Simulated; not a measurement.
Hf2Si:
```cif
data_Hf6Si3
_chemical_formula_sum 'Hf6 Si3'
_space_group_name_H-M_alt 'R-3m :H'
_space_group_IT_number 166
_space_group_name_Hall '-R 3 2"'
_cell_length_a 3.67045
_cell_length_b 3.67045
_cell_length_c 15.19928
_cell_angle_alpha 90.000
_cell_angle_beta 90.000
_cell_angle_gamma 120.000
loop_
_atom_site_label
_atom_site_type_symbol
_atom_site_symmetry_multiplicity
_atom_site_Wyckoff_symbol
_atom_site_fract_x
_atom_site_fract_y
_atom_site_fract_z
_atom_site_occupancy
Hf1 Hf 6 c 0.00000 0.00000 0.23885 1
Si1 Si 3 a 0.00000 0.00000 0.00000 1
```
(The calculation used a cell of 3 atoms; values per cell refer to that cell.)

Relaxed with LDA.

Q: Which orbitals make up the states near the Fermi level at the LDA level (PAW)?

A: Within 0.5 eV of the Fermi level: Hf 5d 89 %. Projections are on Löwdin-orthogonalised atomic valence shells; empty p or d shells of many metals are not among them.

Q: Tabulate the density of states.

A: States/eV per cell of 3 atoms, in 0.25 eV bins, energy from the Fermi level.

```tsv
E (eV)	total	Hf 5d	Si 3p	Hf 6s
-7.85	0.97	0.21	0.05	0.16
-7.60	1.41	0.38	0.04	0.14
-7.35	1.88	0.61	0.02	0.09
-7.10	0.36	0.13	0.00	0.00
-6.85	0.00	0.00	0.00	0.00
-6.60	0.00	0.00	0.00	0.00
-6.35	0.00	0.00	0.00	0.00
-6.10	0.00	0.00	0.00	0.00
-5.85	0.02	0.00	0.01	0.01
-5.60	0.10	0.01	0.04	0.05
-5.35	0.16	0.02	0.05	0.07
-5.10	0.25	0.05	0.09	0.10
-4.85	0.67	0.21	0.24	0.18
-4.60	1.17	0.41	0.42	0.27
-4.35	1.45	0.54	0.54	0.29
-4.10	1.79	0.65	0.73	0.31
-3.85	1.86	0.69	0.78	0.28
-3.60	0.56	0.23	0.21	0.08
-3.35	0.66	0.28	0.27	0.08
-3.10	1.45	0.62	0.60	0.15
-2.85	2.10	0.92	0.92	0.16
-2.60	2.27	1.07	1.00	0.10
-2.35	1.67	0.79	0.76	0.05
-2.10	2.31	1.16	1.02	0.05
-1.85	1.82	1.20	0.49	0.07
-1.60	3.34	2.36	0.71	0.13
-1.35	4.86	3.56	0.86	0.22
-1.10	3.82	2.60	0.51	0.40
-0.85	3.56	2.74	0.42	0.21
-0.60	2.24	1.91	0.18	0.05
-0.35	1.14	1.04	0.04	0.01
-0.10	0.74	0.69	0.01	0.01
0.15	1.53	1.38	0.06	0.05
0.40	1.68	1.44	0.09	0.09
0.65	2.05	1.67	0.14	0.17
0.90	1.73	1.41	0.13	0.12
1.15	2.16	1.85	0.14	0.09
1.40	2.85	2.44	0.22	0.08
1.65	2.80	2.32	0.27	0.10
1.90	2.25	1.81	0.24	0.09
2.15	2.24	1.84	0.23	0.06
2.40	2.55	2.11	0.24	0.09
2.65	2.60	2.12	0.28	0.09
2.90	2.55	2.09	0.25	0.09
3.15	2.13	1.75	0.12	0.13
3.40	2.79	2.21	0.14	0.24
3.65	4.32	3.31	0.24	0.45
3.90	3.48	2.61	0.16	0.49
4.15	1.86	1.38	0.10	0.19
4.40	2.29	1.59	0.18	0.24
4.65	2.41	1.60	0.25	0.24
```

The start of the workflow was typed in or built on a structure type; neither database checked (COD, Materials Project) lists it. Its standing as an ambient phase is unchecked. Symmetry was held in the LDA relaxation; its stability against distortions is not shown here. No spin polarisation was allowed. The volume moved by -41 % from the start of the relaxation. Spin–orbit coupling is left out wherever it is not named.

Potentials: the earlier of the program's two PAW sets. The files were generated under PBE; for other functionals the program regenerates the frozen cores, and for LDA and PBEsol the local potential too.
